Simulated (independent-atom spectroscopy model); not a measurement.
Calculated: angle-resolved photoelectron peak ratio of a uniform film on a substrate, with effective attenuation lengths from TPP-2M inelastic mean free paths (nominal band gaps) corrected for elastic scattering by the single-scattering albedo, Dirac-Hartree-Slater cross sections, magic-angle geometry in the dipole approximation. Angles are from the surface normal. Film GaAs (5.26 g/cm³) on Si (2.33 g/cm³), photon energy 5414.7 eV, peaks As 2p3/2 (film) and Si 1s (substrate).

Attenuation lengths: 6.26 nm for the film peak in the film, 5.56 nm for the substrate peak in the film and 6.42 nm in the substrate.

**Question.** The model is R = R∞·[1 − exp(−d/(L_f cos θ))]/exp(−d/(L_s cos θ)), with L_f and L_s the lengths of the film and substrate peaks in the film, and R∞ = 0.4749 the ratio of the two bulk signals. How thick is the film?

```tsv
emission angle (°)	film/substrate ratio
0	0.153
10	0.156
20	0.165
30	0.182
40	0.211
45	0.233
50	0.263
55	0.305
```

**Answer.** d = 1.7 nm. At normal emission 1 − exp(−d/L_f) = 0.238 and exp(−d/L_s) = 0.736, which gives R ≈ 0.153.
